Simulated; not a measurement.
An input:

Input:
```yaml
crystal:
  lattice:
    - [-1.7024499797, 1.7024499797, 5.7568291005]
    - [1.7024499797, -1.7024499797, 5.7568291005]
    - [1.7024499797, 1.7024499797, -5.7568291005]
  atoms:
    - { symbol: Ta, position: [0.0002907569, 0.5002907569, 0.5] }
    - { symbol: Ta, position: [0.2502907569, 0.2502907569, 0.0] }
    - { symbol: As, position: [0.5823092431, 0.0823092431, 0.5] }
    - { symbol: As, position: [0.8323092431, 0.8323092431, 0.0] }
kpoints:
  mp_grid: { grid: [17, 17, 17] }
basis: { xc_grid: 2 }
hamiltonian:
  xc: lda
  pseudopotentials: { paw: { folder: ./paw }, kind: paw }
scf:
  occupations: { method: gaussian, width: 0.05 }
relax:
  f_tol: 0.002
  max_steps: 60
  cell: { stress_tol: 0.015 }
output: { eigenvalues: true }
```

Question: How many symmetry operations and irreducible k-points will the run report?

Answer: 8 operations, 405 of 4913 k-points.

Question: With a cutoff of 420 eV, how many plane waves at Γ?

Answer: 1307.

It took about 6 core-minutes (a rough figure) on shared server cores.

Space group I4_1md. The LDA relaxation kept the symmetry of its start. The run is not spin-polarised. Scalar-relativistic: spin–orbit coupling is off unless named, which matters more the heavier the elements.

Potentials: the earlier of the program's two PAW sets. The files were generated under PBE; for other functionals the program regenerates the frozen cores, and for LDA and PBEsol the local potential too.

The program is a plane-wave DFT code.
